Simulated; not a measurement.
Given:

La$_{3}$In:
Space group Pm-3m (No. 221); a = b = c = 5.078 Å, α = β = γ = 90.00°

| atom | site | symmetry | x | y | z |
|---|---|---|---|---|---|
| La | 3c | 4/mm.m | 0.0000 | 0.5000 | 0.5000 |
| In | 1a | m-3m | 0.0000 | 0.0000 | 0.0000 |

This is the PBE-relaxed structure.

Problem. All from DFT-PBE with PAW potentials, unless another level is named. Give the bulk modulus (Birch–Murnaghan fit).

Solution. 38.1 GPa.

Problem. What about the elastic constants (relaxed ions, GPa)?

Solution. C11 = 58.8, C12 = 27.8, C44 = 24.5.

The workflow started from a Materials Project entry (that database holds measured and hypothetical structures alike); the Crystallography Open Database files this formula in space group No. 221, but the cells were not matched. Its standing as an ambient phase is unchecked. The cell was relaxed with PBE under the symmetry of its start; of distortions, only those at the zone centre were tested. As this level gives no gap, shear constants depend on the k-mesh and smearing (Fermi–Dirac, 0.1 eV here). Spin–orbit coupling is left out wherever it is not named.

Potentials: the later of the program's two PAW sets.
